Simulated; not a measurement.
A run. Input:

Input:
```yaml
crystal:
  lattice:
    - [-2.13143358, 2.13143358, 4.9864572337]
    - [2.13143358, -2.13143358, 4.9864572337]
    - [2.13143358, 2.13143358, -4.9864572337]
  atoms:
    - { symbol: La, position: [0.9989959829, 0.9989959829, 0.0] }
    - { symbol: Si, position: [0.4180134432, 0.4180134432, 0.0] }
    - { symbol: Si, position: [0.2606959652, 0.7606959652, 0.5] }
    - { symbol: Si, position: [0.7606959652, 0.2606959652, 0.5] }
    - { symbol: Ru, position: [0.6555886436, 0.6555886436, 0.0] }
kpoints:
  mp_grid: { grid: [14, 14, 14] }
  band_path:
    path:
      - [[0.0, 0.0, 0.0], [0.0, 0.0, 0.5], [0.25, 0.25, 0.25], [0.0, 0.5, 0.0], [0.0, 0.0, 0.0], [0.5, 0.5, -0.5], [0.2956771942, 0.7043228058, -0.2956771942]]  # Γ-X-P-N-Γ-M-S
      - [[-0.2956771942, 0.2956771942, 0.2956771942], [0.0, 0.0, 0.0]]  # S_0-Γ
      - [[0.0, 0.0, 0.5], [-0.0913543884, 0.0913543884, 0.5]]  # X-R
      - [[0.5, 0.5, -0.0913543884], [0.5, 0.5, -0.5]]  # G-M
    npoints: 12
hamiltonian:
  xc: r2scan
  pseudopotentials: { paw: { folder: ./paw }, kind: paw }
scf:
  n_extra_bands: 10
  convergence: { dr2_threshold: 0.0000000001 }
  occupations: { method: gaussian, width: 0.05 }
checkpoint: { write: metal.run }
output:
  forces: true
  stress: true
  eigenvalues: true
  cutoff_correction: 700 eV
  dos:
    e_range: [-15.0, 12.0]
    de: 0.05
    nscf_kmesh: { grid: [21, 21, 21] }
    projected: { site_lists: { cell: [La, Ru, Si] } }
```

Output (shortened):

```
La: projections on atomic orbitals take those of the free atom [Kr 4d10] 4f0 5s2 5p6 5d1 6s2, of charge +0.00 (hamiltonian.pseudopotentials.projection_atoms) …
Pseudopotential: La, paw, valence charge 11
Pseudopotential: Si, paw, valence charge 4
Pseudopotential: Ru, paw, valence charge 16
Functional definition: r2SCAN
Crystal: 5 atoms, lattice volume = 90.614 Å³
Basis set: ecut = 500 eV, 2307 PW (Γ), exchange–correlation on 180×180×180 points (64 copies of the dense FFT grid, shifted against one another)
Bands: 30, of which v1, the nominal top of the filled ones, is band 20 counted from 1 (19 counted from 0)
Symmetry: 8 space group operations
Space group: I4mm (ITA 107), of the structure as read, at distance tolerance 4.5e-5 Å
k-points: 244 of 2744 (time reversal used)
SCF iter   1: F=—  HF=-14080.346414 eV  |F-HF|=—  |Δ(HF+E_count)|=         —  Δρ=1.39e-1  dr2=3.40e1  dr2_τ=1.08e0  ethr=3.10e-3  ⟨swp⟩=6.2  Hψ=34643  notcnv=0
preconditioner: auto → Kerker (q_TF=auto, 2.371 Å⁻¹)
SCF iter   2: F=—  HF=-14077.082234 eV  |F-HF|=—  |Δ(HF+E_count)|=    3.26e0  Δρ=6.35e-2  dr2=6.64e0  dr2_τ=2.18e0  ethr=3.10e-3  ⟨swp⟩=4.0  Hψ=20309  notcnv=0  defer=1077
SCF iter   3: F=—  HF=-14076.491750 eV  |F-HF|=—  |Δ(HF+E_count)|=   5.90e-1  Δρ=1.97e-2  dr2=5.23e-1  dr2_τ=4.81e-3  ethr=3.10e-3  ⟨swp⟩=2.9  Hψ=16557  notcnv=0  defer=768
SCF iter   4: F=—  HF=-14076.472477 eV  |F-HF|=—  |Δ(HF+E_count)|=   1.93e-2  Δρ=7.10e-3  dr2=1.01e-1  dr2_τ=1.04e-2  ethr=1.34e-3  ⟨swp⟩=4.1  Hψ=13803  notcnv=0  defer=766
SCF iter   5: F=—  HF=-14076.464074 eV  |F-HF|=—  |Δ(HF+E_count)|=   8.40e-3  Δρ=3.39e-3  dr2=2.33e-2  dr2_τ=5.90e-4  ethr=2.60e-4  ⟨swp⟩=3.3  Hψ=12082  notcnv=0  defer=734
SCF iter   6: F=—  HF=-14076.462388 eV  |F-HF|=—  |Δ(HF+E_count)|=   1.69e-3  Δρ=6.13e-4  dr2=7.21e-4  dr2_τ=1.17e-5  ethr=5.98e-5  ⟨swp⟩=3.0  Hψ=12713  notcnv=0  defer=732
SCF iter   7: F=—  HF=-14076.462539 eV  |F-HF|=—  |Δ(HF+E_count)|=   1.51e-4  Δρ=2.01e-4  dr2=5.88e-5  dr2_τ=1.89e-6  ethr=1.85e-6  ⟨swp⟩=2.0  Hψ=11410  notcnv=0  defer=731
SCF iter   8: F=—  HF=-14076.462541 eV  |F-HF|=—  |Δ(HF+E_count)|=   2.18e-6  Δρ=5.91e-5  dr2=7.73e-6  dr2_τ=1.34e-7  ethr=1.51e-7  ⟨swp⟩=2.4  Hψ=10419  notcnv=0  defer=731
SCF iter  13: F=-14076.462492 eV  HF=-14076.462492 eV  |F-HF|=3.64e-12  |Δ(HF+E_count)|=  4.00e-11  Δρ=7.62e-8  dr2=7.82e-12  dr2_τ=5.46e-13  ethr=1.00e-12  ⟨swp⟩=11.9  Hψ=33191  notcnv=0
SCF 1 converged in 13 iterations: F = -14076.462492 eV  dr2 = 7.82e-12
NSCF: frozen V_eff on 112 k-points
NSCF: frozen V_eff on 726 k-points
SCF converged after 13 iterations
Free energy (F): -14076.462492 eV
Harris-Foulkes:  -14076.462492 eV  (|F-HF|=3.64e-12)
Internal energy: -14076.460359 eV  (E = F + TS)
E sigma→0 (E₀):  -14076.461426 eV
Entropy (-TS):   -0.002133 eV (-0.427 meV/atom)
Estimated correction to a cutoff of 700 eV: -0.004468 eV
Fermi energy:    12.619649 eV
--- Per-component energies (eV) ---
  E_band       = -177.573284
  E_kinetic    = 774.498661
  E_local      = -2597.589196  (includes V_loc(G=0)·N_el)
  E_nonlocal   = 564.947894
  E_hartree    = 988.557768
  E_xc         = -460.013830
  E_vxc        = -555.220705  (∫ρ·V_xc dr)
  E_paw        = -10514.080943  (= ΣΔE_a)
  E_vpaw       = -373.351606  (= ΣTr[D̂ρ^β])
  E_aug_tail   = 0.000722  (compensation charges beyond the density's cutoff)
  E_vtau       = 32.025297  (kinetic-family band-sum trace: ∫τ·v_τ [+ j·A + Jᵃ·Aᵃ] dr)
  E_ewald      = -2832.309408
  E_core_change = -0.472029  (= ΣΔE_core)
  E_smearing   = -0.002133  (= −TS)
  E_closure    = 0.000000  (closes the sum)
  Σ components = -14076.462492   (vs F -14076.462492, Δ=0.00e0)
  [band-id]    e_kinetic+e_local+e_nonlocal+2·e_hartree+e_vxc+e_vpaw+e_augmentation_tail+e_vtau = -177.573397   (vs E_band -177.573284, Δ=-1.13e-4)
--- Forces (eV/Å), atoms counted from 1 ---
  atom   1  La     0.00000000     0.00000000    -0.00011497
  atom   2  Si     0.00000000     0.00000000    -0.00102503
  atom   3  Si     0.00000000     0.00000000    -0.00016432
  atom   4  Si     0.00000000     0.00000000    -0.00016432
  atom   5  Ru     0.00000000     0.00000000     0.00146914
  max |Σ_I F_I| component: 5.11e-7 eV/Å
--- Stress (GPa, compression-positive) ---
        0.003727       0.000000       0.000000
        0.000000       0.003727       0.000000
        0.000000       0.000000      -0.001848
  P = ⅓ Tr σ = 0.0019 GPa (0.019 kbar)
--- Band table (eV; the first three rows and the last of 244) ---
  k-point 0: bands = ["-61.5706", "-30.8682", "-30.8682", "-30.8642", "-20.6080", "-4.1440", "-3.8939", "-3.8939", "0.8294", "6.0736", "6.4580", "7.9212", "7.9212", "9.1675", "9.7054", "10.5205", "10.8086", "11.7862", "11.7862", "13.1663", "13.1663", …
  k-point 1: bands = ["-61.5706", "-30.8684", "-30.8684", "-30.8642", "-20.6060", "-4.1395", "-3.9202", "-3.9091", "0.9352", "6.0837", "6.2064", "7.7748", "8.0641", "9.3326", "9.9456", "10.4473", "10.7314", "11.8200", "11.9274", "12.5879", "13.0855", …
  k-point 2: bands = ["-61.5705", "-30.8691", "-30.8690", "-30.8640", "-20.6006", "-4.1292", "-3.9846", "-3.9514", "1.2329", "5.7068", "6.0643", "7.5954", "8.3318", "9.5248", "10.2185", "10.4873", "10.5918", "11.6006", "11.9181", "12.2719", "12.9647", …
  k-point 243: bands = ["-61.5706", "-30.8682", "-30.8682", "-30.8645", "-20.6052", "-4.3181", "-3.8992", "-3.8992", "1.7427", "4.7632", "6.1330", "8.3962", "8.3962", "8.5858", "10.6182", "10.7298", "10.7298", "10.9054", "12.9790", "13.8330", "13.8330", …
```

Cost: about 6 core-minutes (a rough figure) on shared cores.

The workflow started from a Materials Project entry (that database holds measured and hypothetical structures alike); the Crystallography Open Database copy checked does not list it. Whether it is the stable phase at ambient conditions was not checked. Symmetry was held in the r²SCAN relaxation; whether a distortion lowers the energy is not shown. No spin polarisation was allowed. Scalar-relativistic: spin–orbit coupling is off unless named, which matters more the heavier the elements.

Potentials: the earlier of the program's two PAW sets. The files were generated under PBE; for other functionals the program regenerates the frozen cores, and for LDA and PBEsol the local potential too.

The program is a plane-wave DFT code.
